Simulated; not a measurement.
TiTe2:
```
CELL_PARAMETERS angstrom
      7.51009     0.00000     0.00000
     -3.75504     6.50393     0.00000
      0.00000     0.00000    33.00000
ATOMIC_POSITIONS crystal
  Te 0.33333 0.16670 0.44723
  Te 0.33333 0.66667 0.44723
  Te 0.83330 0.16663 0.44723
  Te 0.83337 0.66667 0.44723
  Ti 0.00000 0.00000 0.50000
  Ti 0.00000 0.50037 0.50000
  Ti 0.50037 0.00000 0.50000
  Ti 0.49963 0.49963 0.50000
  Te 0.16670 0.33333 0.55277
  Te 0.16663 0.83330 0.55277
  Te 0.66667 0.33333 0.55277
  Te 0.66667 0.83337 0.55277
```
Free-standing layer in the xy plane with vacuum along z and no interaction between images.

Relaxed with PBE. Special points in fractions of this cell's reciprocal vectors: Γ (0.000, 0.000, 0.000); M (0.500, 0.000, 0.000); K (0.333, 0.333, 0.000).

**Question.** List the band energies nearest the Fermi level at these points for PBE (plane waves, PAW).

**Answer.** In eV from the Fermi level; about four levels below and three above (degenerate sets whole), none deeper than 8.9 eV; points with the same levels are listed once.

```json
[
 {"k": "Γ", "below": "-0.68 -0.68 -0.68 -0.15 -0.15 -0.15", "above": "0.40 0.40 0.48"},
 {"k": "M", "below": "-1.06 -1.06 -0.48 -0.48", "above": "0.14 0.14 0.85 0.86"},
 {"k": "K", "below": "-1.50 -1.50 -1.50 -0.95 -0.95 -0.95", "above": "0.53 0.53 0.53"}
]
```

Space group P321. The cell was set up as 1T with a 2×2 distortion, but the distortion has almost vanished on relaxation, so these are essentially the bands of undistorted 1T folded into a 2×2 cell. The layer was typed in or built on a layer type; whether it exists free-standing was not checked. The cell was relaxed with PBE under the symmetry of its start; its stability against distortions is not shown here. The run is not spin-polarised. Scalar-relativistic: spin–orbit coupling is off unless named, which matters more the heavier the elements.

Potentials: the later of the program's two PAW sets.
